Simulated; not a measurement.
GaCo:
```
CELL_PARAMETERS angstrom
      2.85050     0.00000     0.00000
      0.00000     2.85050     0.00000
      0.00000     0.00000     2.85050
ATOMIC_POSITIONS crystal
  Ga 0.50000 0.50000 0.50000
  Co 0.00000 0.00000 0.00000
```
The run started spin-polarised and ended ferromagnetic.

Relaxed with r²SCAN. Special points in fractions of this cell's reciprocal vectors: Γ (0.000, 0.000, 0.000); X (0.000, 0.500, 0.000); M (0.500, 0.500, 0.000); R (0.500, 0.500, 0.500).

Task: List the band energies nearest the Fermi level at these points for r²SCAN (plane waves, PAW).

Result: In eV from the Fermi level; about four levels below and three above (degenerate sets whole), none deeper than 8.9 eV; points with the same levels are listed once.

```json
[
 {"k": "Γ ↑", "below": "-2.96 -2.96 -0.80 -0.80 -0.80", "above": "5.82 5.82 5.82"},
 {"k": "X ↑", "below": "-1.86 -1.86 -0.80 -0.17", "above": "11.66 11.66 12.22"},
 {"k": "M ↑", "below": "-2.79 -1.32 -1.32 -0.60", "above": "2.63 3.46 12.77"},
 {"k": "R ↑", "below": "-4.34 -4.34 -4.34 -0.56 -0.56", "above": "1.45 4.23 4.23 4.23"},
 {"k": "Γ ↓", "below": "-2.03 -2.03 -0.54 -0.54 -0.54", "above": "5.78 5.78 5.78"},
 {"k": "X ↓", "below": "-1.73 -1.66 -1.66 -0.54", "above": "1.06 11.69 11.69"},
 {"k": "M ↓", "below": "-3.37 -3.37 -2.05 -1.09 -1.09", "above": "0.74 2.83 3.93"},
 {"k": "R ↓", "below": "-4.27 -4.27 -4.27", "above": "0.78 0.78 1.43"}
]
```

Space group Pm-3m (CsCl type). Symmetry was held in the r²SCAN relaxation. Magnetic state: ferromagnetic, the only order run, not a proven ground state. The cell computed holds one magnetic atom, so no antiferromagnetic order was within reach. Other orbital occupations within this spin state were not tried. For itinerant 3d metals, meta-GGAs of the SCAN family and hybrids are commonly reported to give too large moments. Scalar-relativistic: spin–orbit coupling is off unless named, which matters more the heavier the elements.

Potentials: the later of the program's two PAW sets.
